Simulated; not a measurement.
F in space group C2/m (No. 12; F on 4i, F on 4i) at seven volumes, r²SCAN in a plane-wave PAW code, shape and atoms relaxed at each. One row is withheld.

```tsv
V (Å³/atom)	P (GPa)	gap on the k-mesh (eV)
13.113	?	?
13.546	0.49	3.59
13.978	0.22	3.64
14.410	0.00	3.69
14.843	-0.15	3.74
15.275	-0.28	3.78
15.707	-0.38	3.82
```

### Question
Fit the shown pressures and predict the withheld one.

### Answer
P = (3/2)B₀(x^(7/2) − x^(5/2))[1 + (3/4)(B′ − 4)(x − 1)] with x = (V₀/V)^(2/3). Least squares on the six rows gives V₀ = 14.428 Å³/atom, B₀ = 6.1 GPa, B′ = 7.47. At V = 13.113, x = 1.0658 and P = 0.83 GPa. The run itself gave 0.86 GPa.

### Question
Do the same for the gap.

### Answer
A parabola in y = ln(V/V₀) gives E_g = 3.69 + (1.6)y + (-1)y² eV; at y = -0.0956 that is 3.53 eV. The run gave 3.54 eV.

The workflow started from an entry of the Crystallography Open Database (COD, 23 K), which files this formula under 3 space groups. It is not the usual solid phase (space group No. 15). The r²SCAN relaxation kept the symmetry of its start; whether a distortion lowers the energy is not shown. The substance is a gas or liquid at ambient conditions. A crystal of weakly bound molecules computed without a dispersion correction: the cell and the soft elastic constants depend strongly on that.

Potentials: the later of the program's two PAW sets.
